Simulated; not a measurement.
Relaxed-ion elastic tensor of EuO (rock salt, space group No. 225) in GPa (Voigt order), PBEsol in a plane-wave PAW code; density 9.10 g/cm³, 15.33 Å³ per atom.

```tsv
	1	2	3	4	5	6
1	240	47.4	47.4	0.0	0.0	0.0
2	47.4	240	47.4	0.0	0.0	0.0
3	47.4	47.4	240	0.0	0.0	0.0
4	0.0	0.0	0.0	59.6	0.0	0.0
5	0.0	0.0	0.0	0.0	59.6	0.0
6	0.0	0.0	0.0	0.0	0.0	59.6
```

Task: Is the crystal mechanically stable?

Result: Yes: the smallest eigenvalue of C is 59.6 GPa.

Task: Work out the Voigt, Reuss and Hill averages.

Result: K_V = 112, K_R = 112, K_H = 112; G_V = 74.3, G_R = 70.4, G_H = 72.3 GPa.

Task: Give Young's modulus, Poisson's ratio, Pugh's ratio and the universal anisotropy index.

Result: E = 9KG/(3K + G) = 178 GPa; ν = 0.23; K/G = 1.54 (brittle by the Pugh limit of 1.75); A_U = 5G_V/G_R + K_V/K_R − 6 = 0.28.

Task: Estimate the sound speeds and the Debye temperature.

Result: v_l = √((K + 4G/3)/ρ) = 4780 m/s, v_t = √(G/ρ) = 2820 m/s, mean 3120 m/s; Θ = (h/k)(3n/4πV)^(1/3) v_m = 374 K.

Space group Fm-3m (rock salt). The PBEsol relaxation kept the symmetry of its start. Spin order of the final state: ferromagnetic, chosen from 3 collinear starts compared on coarse meshes (ties went to the first, and starts can fall back to one state), not a proven ground state. Textbook magnetic order: ferromagnetic. Caveat: open 4f shells can settle in a state that is not the lowest. No Hubbard U is applied. This level makes EuO a metal, whereas real EuO is a semiconductor, so the moduli above belong to a wrong electronic state. In such a metallic state, shear constants also depend on the k-mesh and smearing (Fermi–Dirac, 0.1 eV here). Scalar-relativistic: spin–orbit coupling is off unless named, which matters more the heavier the elements.

Potentials: the later of the program's two PAW sets.
